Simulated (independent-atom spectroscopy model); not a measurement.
**Electron backscattering and penetration of LaB₄**

Material: LaB₄, density 5.393 g/cm³ (from a DFT-relaxed cell). Monte Carlo simulation with 6000 electron tracks, free-atom Dirac elastic cross sections and the Joy-Luo stopping power; no straggling, secondaries or channelling.

Beam tilt 45° from the normal.

| beam (keV) | backscatter coefficient | mean exit energy / beam energy | depth holding 99 % of tracks (nm) | median deposition depth (nm) | radius holding 90 % of exits (nm) |
| --- | --- | --- | --- | --- | --- |
| 5 | 0.42 | 0.73 | 190 | 49 | 110 |
| 20 | 0.45 | 0.76 | 1700 | 460 | 990 |
| 25 | 0.46 | 0.75 | 2400 | 670 | 1400 |

Run: 1.6 s of CPU time on 1 thread of Intel(R) Xeon(R) Processor @ 2.60GHz (shared host), peak memory 0.87 GiB.
